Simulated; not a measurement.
Hf6O:
```xyz
7
Lattice="5.5708 0.0000 0.0000 -2.7854 4.8245 0.0000 0.0000 0.0000 5.1309" Properties=species:S:1:pos:R:3 pbc="T T T"
Hf    -0.9284     1.6080     1.3191
Hf     0.9284     1.6080     3.8118
Hf     1.8571     3.2165     1.3191
Hf    -1.8571     3.2165     3.8118
Hf     1.8567     0.0000     1.3191
Hf     3.7141     0.0000     3.8118
O      0.0000     0.0000     0.0000
```

Relaxed with PBE. Special points in fractions of this cell's reciprocal vectors: Γ (0.000, 0.000, 0.000); M (0.500, 0.000, 0.000); K (0.333, 0.333, 0.000); A (0.000, 0.000, 0.500); L (0.500, 0.000, 0.500); H (0.333, 0.333, 0.500); H2 (0.333, 0.333, -0.500).

Question: List the band energies nearest the Fermi level at these points for PBE in a plane-wave PAW code.

Answer: In eV from the Fermi level; about four levels below and three above (degenerate sets whole), none deeper than 8.9 eV; points with the same levels are listed once.

```tsv
k	below	above
Γ	-1.28 -1.28 -1.28 -0.01	0.37 0.37 0.97 0.97
M	-1.19 -1.17 -0.78 -0.38	0.69 0.86 0.90
K	-1.51 -1.51 -0.95 -0.47 -0.47	0.97 0.97 1.17 1.17
A	-0.67 -0.67 -0.27 -0.23 -0.23	0.24 0.24 0.64
L	-0.78 -0.78 -0.52 -0.50 -0.37	0.36 0.59 1.13
H	-0.77 -0.77 -0.55 -0.31	0.71 0.71 1.22 1.22
```

Space group P-31m. The start of the workflow was typed in or built on a structure type; neither database checked (COD, Materials Project) lists it. Whether it is the stable phase at ambient conditions was not checked. The cell was relaxed with PBE under the symmetry of its start; whether a distortion lowers the energy is not shown. The run is not spin-polarised. Spin–orbit coupling is left out wherever it is not named.

Potentials: the earlier of the program's two PAW sets.
